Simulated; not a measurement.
Data:

Zr₂C:
```yaml
crystal:
  lattice:
    - [3.60192, 0.00000, 0.00000]
    - [0.00000, 3.60192, 0.00000]
    - [0.00000, 0.00000, 6.90406]
  atoms:
    - { symbol: Zr, position: [0.00000, 0.00000, 0.00000] }
    - { symbol: Zr, position: [0.50000, 0.50000, 0.00000] }
    - { symbol: Zr, position: [0.50000, 0.00000, 0.36982] }
    - { symbol: Zr, position: [0.00000, 0.50000, 0.63018] }
    - { symbol: C, position: [0.50000, 0.00000, 0.72923] }
    - { symbol: C, position: [0.00000, 0.50000, 0.27077] }
```

This is the PBEsol-relaxed structure.

### Question
All from PBEsol in a plane-wave PAW code, unless another level is named. Estimate the electronic character.

### Answer
metallic (no gap).

### Question
Give the density of states at the Fermi level.

### Answer
0.36 states/eV per atom (mean over ±0.08 eV).

### Question
What about the formation energy from the elements (no fitted shifts)?

### Answer
-0.007 eV/atom.

### Question
Give the gap with spin–orbit coupling.

### Answer
none (metallic).

Space group P4/nmm. A made-up cell: these elements were put on the sites of a structure type; neither database checked (COD, Materials Project) lists it. Its standing as an ambient phase is unchecked. The cell was relaxed with PBEsol under the symmetry of its start; of distortions, only those at the zone centre were tested. The run is not spin-polarised. The references are the lowest solids computed at this level, not always the standard phases. Scalar-relativistic: spin–orbit coupling is off unless named, which matters more the heavier the elements.

Potentials: the earlier of the program's two PAW sets. The files were generated under PBE; for other functionals the program regenerates the frozen cores, and for LDA and PBEsol the local potential too.
